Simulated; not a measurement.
Given:

BeTe:
```
CELL_PARAMETERS angstrom
      0.00000     2.83191     2.83191
      2.83191     0.00000     2.83191
      2.83191     2.83191     0.00000
ATOMIC_POSITIONS crystal
  Be 0.00000 0.00000 0.00000
  Te 0.25000 0.25000 0.25000
```

This is the PBE-relaxed structure.

All from DFT-PBE with PAW potentials, unless another level is named. Estimate the formation energy from the elements (no fitted shifts).

-363 meV/atom.

What about the smallest direct gap on the standard path?

3.64 eV.

Give the band gap.

2.03 eV (indirect).

What about the conduction-band minimum?

at X (3 equivalent valleys).

Space group F-43m (zinc blende). Symmetry was held in the PBE relaxation. The references are the lowest solids computed at this level, not always the standard phases. Scalar-relativistic: spin–orbit coupling is off unless named, which matters more the heavier the elements.

Potentials: the later of the program's two PAW sets.
